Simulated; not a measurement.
### Question
Each is relaxed and computed with plane-wave PAW r²SCAN. Which is the only metal?
(A) SiO2, R-3m (Si on 3a, O on 6c)
(B) SiGe, wurtzite
(C) SiC, P6_422 (Si on 3c, C on 3d)
(D) Fe2Si, MoSi2 or CaC2 type

### Answer
D, Fe2Si, MoSi2 or CaC2 type. Fe2Si: metal; SiGe: gap 0.66 eV (indirect); SiC: gap 1.18 eV (indirect); SiO2: gap 7.33 eV (indirect). Spin orders computed, not proven ground states: Fe2Si, MoSi2 or CaC2 type ferromagnetic. Typed or built starts, not in the databases checked: SiC, P6_422 (Si on 3c, C on 3d). Not the usual ambient phase: SiC, P6_422 (Si on 3c, C on 3d); SiO2, R-3m (Si on 3a, O on 6c). Standing as an ambient phase not checked: Fe2Si, MoSi2 or CaC2 type; SiGe, wurtzite. Weakly bound layers, chains or molecules computed without a dispersion correction, so cells and soft constants are ill determined: SiO2, R-3m (Si on 3a, O on 6c). All cells were relaxed under the symmetry of their starts (and spin orders); stability against distortions was not tested throughout. Spin–orbit coupling is left out wherever it is not named.

Potentials: the later of the program's two PAW sets.
